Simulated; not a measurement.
Cu$_{3}$Se$_{2}$:
```cif
data_Cu6Se4
_chemical_formula_sum 'Cu6 Se4'
_space_group_name_H-M_alt 'P 1'
_space_group_IT_number 1
_cell_length_a 6.13580
_cell_length_b 6.13580
_cell_length_c 4.30162
_cell_angle_alpha 90.000
_cell_angle_beta 90.000
_cell_angle_gamma 90.000
loop_
_space_group_symop_operation_xyz
  'x, y, z'
loop_
_atom_site_label
_atom_site_type_symbol
_atom_site_fract_x
_atom_site_fract_y
_atom_site_fract_z
_atom_site_occupancy
Cu1 Cu 0.00000 0.00000 0.00000 1
Cu2 Cu 0.50000 0.50000 0.00000 1
Cu3 Cu 0.35418 0.85418 0.23341 1
Cu4 Cu 0.85418 0.64582 0.76659 1
Cu5 Cu 0.64582 0.14582 0.23341 1
Cu6 Cu 0.14582 0.35418 0.76659 1
Se1 Se 0.23397 0.73397 0.72771 1
Se2 Se 0.73397 0.76603 0.27229 1
Se3 Se 0.76603 0.26603 0.72771 1
Se4 Se 0.26603 0.23397 0.27229 1
```

Relaxed with LDA.

Which orbitals make up the states near the Fermi level in LDA (plane waves, PAW)?

Within 0.5 eV of the Fermi level: Se 4p 54 %, Cu 3d 40 %. Projections are on Löwdin-orthogonalised atomic valence shells; empty p or d shells of many metals are not among them.

Tabulate the density of states.

States/eV per cell of 10 atoms, in 0.25 eV bins, energy from the Fermi level.

```
E (eV)  total  Cu 3d  Se 4p  Cu 4s
------  -----  -----  -----  -----
-7.85    0.00   0.00   0.00   0.00
-7.60    0.00   0.00   0.00   0.00
-7.35    0.00   0.00   0.00   0.00
-7.10    0.60   0.07   0.35   0.17
-6.85    2.48   0.28   1.45   0.68
-6.60    8.30   1.02   4.85   2.17
-6.35    7.94   1.18   4.59   1.87
-6.10    4.73   0.82   2.78   0.93
-5.85    4.21   0.95   2.37   0.68
-5.60    3.20   0.84   1.87   0.37
-5.35    6.27   1.86   3.81   0.46
-5.10   11.56   4.75   6.18   0.46
-4.85   14.27   7.09   6.63   0.36
-4.60   15.26   8.34   6.50   0.25
-4.35   16.15   8.77   6.92   0.21
-4.10    1.01   0.61   0.38   0.00
-3.85    0.19   0.18   0.00   0.01
-3.60   16.39  15.57   0.35   0.32
-3.35   29.80  28.49   0.59   0.29
-3.10   25.34  24.07   0.71   0.25
-2.85   20.91  19.67   0.73   0.27
-2.60   27.59  26.08   1.02   0.22
-2.35   35.81  33.84   1.20   0.29
-2.10   19.42  16.98   1.47   0.44
-1.85   11.63   8.58   2.18   0.34
-1.60    9.66   6.10   2.69   0.29
-1.35    8.94   4.85   3.29   0.22
-1.10    5.97   3.04   2.38   0.15
-0.85    5.64   2.61   2.58   0.13
-0.60    4.46   1.93   2.15   0.12
-0.35    2.47   0.98   1.25   0.07
-0.10    8.96   3.69   4.80   0.12
0.15     5.40   2.08   3.07   0.07
0.40     1.18   0.42   0.70   0.02
0.65     0.26   0.09   0.16   0.00
0.90     0.01   0.00   0.00   0.00
1.15     0.06   0.01   0.02   0.02
1.40     0.19   0.02   0.05   0.07
1.65     0.43   0.03   0.10   0.16
1.90     0.70   0.04   0.13   0.27
2.15     1.55   0.09   0.24   0.70
2.40     2.68   0.14   0.41   1.20
2.65     3.17   0.15   0.50   1.40
2.90     3.78   0.17   0.62   1.62
3.15     4.24   0.17   0.73   1.79
3.40     4.86   0.18   0.83   1.96
3.65     4.90   0.15   0.80   1.79
3.90     4.13   0.12   0.70   1.44
4.15     3.35   0.09   0.60   1.20
4.40     3.47   0.09   0.60   1.16
4.65     3.94   0.10   0.61   1.14
4.90     5.40   0.12   0.86   1.54
```

Space group P-42_1m. The workflow started from an entry of the Crystallography Open Database (COD). Whether it is the stable phase at ambient conditions was not checked. The cell was relaxed with LDA under the symmetry of its start; its stability against distortions is not shown here. No spin polarisation was allowed. Spin–orbit coupling is left out wherever it is not named.

Potentials: the later of the program's two PAW sets.
